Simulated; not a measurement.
HgI in space group I4/mmm (No. 139; Hg on 4e, I on 4e), DFT-PBE with PAW potentials. The conduction-band minimum lies on the Γ–M line, 59 % of the way from Γ, with 2 equivalent valleys. Second derivatives d²E/dk² of the lowest band at one valley (eV·Å²), along Cartesian directions:

```json
[
 {"direction": "[100]", "d²E/dk²": "6.830"},
 {"direction": "[010]", "d²E/dk²": "6.830"},
 {"direction": "[001]", "d²E/dk²": "92.65"},
 {"direction": "[110]", "d²E/dk²": "6.830"},
 {"direction": "[101]", "d²E/dk²": "49.85"},
 {"direction": "[011]", "d²E/dk²": "49.85"}
]
```

Question: Find the principal effective masses, the density-of-states mass and the conductivity mass.

Answer: Off-diagonal terms follow from H_xy = H[110] − (H_xx + H_yy)/2, and m*/mₑ = 7.620 eV·Å² over each eigenvalue: 0.082, 1.1, 1.1. One valley's DOS mass (m₁m₂m₃)^(1/3) = 0.47, conductivity mass 3/(Σ 1/mᵢ) = 0.22 mₑ.

Question: What effective density of states Nc follows at 300 K for parabolic valleys?

Answer: Nc = 2.509e19 × 2 × (0.47)^(3/2) ≈ 1.6e19 cm⁻³.

The workflow started from an entry of the Crystallography Open Database (COD). Its standing as an ambient phase is unchecked. Symmetry was held in the PBE relaxation; whether a distortion lowers the energy is not shown. The volume lies over 15 % above that of the usual cell of this phase: another minimum, or an error of the functional. A crystal of weakly bound molecules computed without a dispersion correction: the cell and the soft elastic constants depend strongly on that. Scalar-relativistic: spin–orbit coupling is off unless named, which matters more the heavier the elements.

Potentials: the later of the program's two PAW sets.

Edges and masses are those of Kohn–Sham bands, whose gap is no quasiparticle gap.
